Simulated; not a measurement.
Relaxed-ion elastic tensor of Si$_{3}$Ge in space group P-4m2 (No. 115; Si on 2g, Si on 1a, Ge on 1c) in GPa (Voigt order), DFT-PBEsol with PAW potentials; density 3.16 g/cm³, 20.63 Å³ per atom.

|  | 1 | 2 | 3 | 4 | 5 | 6 |
|---|---|---|---|---|---|---|
| 1 | 175 | 30.9 | 57.7 | 0.0 | 0.0 | 0.0 |
| 2 | 30.9 | 175 | 57.7 | 0.0 | 0.0 | 0.0 |
| 3 | 57.7 | 57.7 | 146 | 0.0 | 0.0 | 0.0 |
| 4 | 0.0 | 0.0 | 0.0 | 71.2 | 0.0 | 0.0 |
| 5 | 0.0 | 0.0 | 0.0 | 0.0 | 71.2 | 0.0 |
| 6 | 0.0 | 0.0 | 0.0 | 0.0 | 0.0 | 45.0 |

Task: Is the crystal mechanically stable?

Result: Yes: the smallest eigenvalue of C is 45.0 GPa.

Task: Work out the Voigt, Reuss and Hill averages.

Result: K_V = 87.7, K_R = 87.7, K_H = 87.7; G_V = 60.8, G_R = 57.7, G_H = 59.3 GPa.

Task: Give Young's modulus, Poisson's ratio, Pugh's ratio and the universal anisotropy index.

Result: E = 9KG/(3K + G) = 145 GPa; ν = 0.22; K/G = 1.48 (brittle by the Pugh limit of 1.75); A_U = 5G_V/G_R + K_V/K_R − 6 = 0.27.

Task: Estimate the sound speeds and the Debye temperature.

Result: v_l = √((K + 4G/3)/ρ) = 7270 m/s, v_t = √(G/ρ) = 4330 m/s, mean 4800 m/s; Θ = (h/k)(3n/4πV)^(1/3) v_m = 521 K.

Task: Solve the Christoffel equation for the three sound speeds along x, y, z.

Result: Eigenvalues of C_ijkl n_j n_l equal ρv². In km/s, slowest first: x 3.77, 4.75, 7.45; y 3.77, 4.75, 7.45; z 4.75, 4.75, 6.81.

Task: How much does each axis shrink under pressure?

Result: Linear compressibilities β_i = Σ_j S_ij (j = 1 to 3): x 3.8, y 3.8, z 3.9 per TPa.

The start of the workflow was typed in or built on a structure type; neither database checked (COD, Materials Project) lists it. Whether it is the stable phase at ambient conditions was not checked. Symmetry was held in the PBEsol relaxation; of distortions, only those at the zone centre were tested.

Potentials: the earlier of the program's two PAW sets. The files were generated under PBE; for other functionals the program regenerates the frozen cores, and for LDA and PBEsol the local potential too.
